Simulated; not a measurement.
### Question
LaSF in space group P4/nmm (No. 129; La on 2c, S on 2c, F on 2a) is relaxed with PBE (plane waves, PAW). What lattice parameters of the conventional cell result?

### Answer
a = 4.057 Å, c = 7.026 Å.

### Question
Give the free coordinates with the occupied sites.

### Answer
In one choice of origin and axes:

```json
[
 {"atom": "La", "site": "2c", "symmetry": "4mm", "x": "0.5000", "y": "0.0000", "z": "0.2316"},
 {"atom": "S", "site": "2c", "symmetry": "4mm", "x": "0.0000", "y": "0.5000", "z": "0.3505"},
 {"atom": "F", "site": "2a", "symmetry": "-4m2", "x": "0.0000", "y": "0.0000", "z": "0.0000"}
]
```

### Question
Is it a metal or does it have a gap at this level?

### Answer
A gap of 1.49 eV, direct.

The first step of the workflow began from a Materials Project structure, measured or hypothetical; the Crystallography Open Database files this formula in space group No. 129, but the cells were not matched. Its standing as an ambient phase is unchecked. Symmetry was held in the PBE relaxation; whether a distortion lowers the energy is not shown. Spin–orbit coupling is left out wherever it is not named.

Potentials: the earlier of the program's two PAW sets.
